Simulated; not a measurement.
CsCl (rocksalt) under strain

CsCl (rocksalt), relaxed with r2SCAN. It is cubic, Fm-3m (No. 225); a = 7.005 Å in the conventional setting, 42.96 Å³ an atom. Around Cs lie 6 Cl at 3.50 Å; around Cl lie 6 Cs at 3.50 Å.

The axes x, y and z are those of this cell:
```
Cs Cl
1.0
     0.00000    3.50229    3.50229
     3.50229    0.00000    3.50229
     3.50229    3.50229    0.00000
Cs Cl
1 1
Direct
  0.00000 0.00000 0.00000
  0.50000 0.50000 0.50000
```

Unstrained: With PBE the valence top lies at X and the conduction bottom at Γ, 4.925 eV higher; the smallest vertical gap, at Γ, is 4.946 eV. The r2SCAN gap is indirect, 5.486 eV (X to Γ), below the direct gap of 5.510 eV at Γ. The HSE06 gap is indirect, 6.170 eV (X to Γ), below the direct gap of 6.198 eV at Γ. Meshes: PBE 6×6×6, r2SCAN 6×6×6, HSE06 4×4×4. Strains are changes of length per length. After each strain the atoms were relaxed again with r2SCAN within the symmetry that the strain leaves, so tilts or polar shifts that break it weren't tested; points keep the names that they have in the unstrained zone. The calculation is spin-unpolarised, and the structure need not be a phase that has been made.

Changes of the least gap in eV (an overlap counts as a negative gap):
```csv
strain,volume change (%),space group,PBE,r2SCAN,HSE06,"energy rise, r2SCAN (meV/atom)"
"epitaxial +5.43 % in the xy plane, free normal strain -1.44 %",+9.6,I4/mmm,-0.341,-0.344,-0.360,22.5
isotropic +2.27 % on every length,+7.0,Fm-3m,-0.185,-0.180,-0.194,7.9
"biaxial +3.97 % in x and y, z held",+8.1,I4/mmm,-0.262,-0.261,-0.276,13.3
```

Epitaxial +5.43 % in the xy plane, free normal strain -1.44 %. HSE06: the gap goes from 6.170 to 5.810 eV (-0.360 eV). Stress change with r2SCAN, compression positive: xx -1.32, yy -1.32, zz +0.02 GPa.

Isotropic +2.27 % on every length. HSE06: the gap goes from 6.170 to 5.976 eV (-0.194 eV). Stress change with r2SCAN, compression positive: xx -0.81, yy -0.81, zz -0.81 GPa. For HSE06, dE_g/d ln V = -2.9 eV over this step.

Biaxial +3.97 % in x and y, z held. HSE06: the gap goes from 6.170 to 5.894 eV (-0.276 eV). Stress change with r2SCAN, compression positive: xx -1.12, yy -1.12, zz -0.34 GPa.

The runs are scalar-relativistic, without spin-orbit coupling.

The meshes of the hybrids are coarse, so their gaps aren't converged to the digits shown.

Wall-clock times with 2 atoms in the input: PBE single point (4 runs), 0.52 to 1.7 s each; r2SCAN single point (4 runs), 1.3 to 4.2 s each; HSE06 single point (4 runs), 16 to 43 s each. They ran on 2 to 4 threads of Arm Neoverse N1 (where recorded). Launch command of the longest: `dft run input.yaml --threads 4 --pin off --max-ram 3686MiB --backend cpu --events-out ev --progress --plain --runs-dir out`. The times give a sense of scale, and aren't a controlled comparison. Some hosts were shared, so the times are rough. The program was a development build.
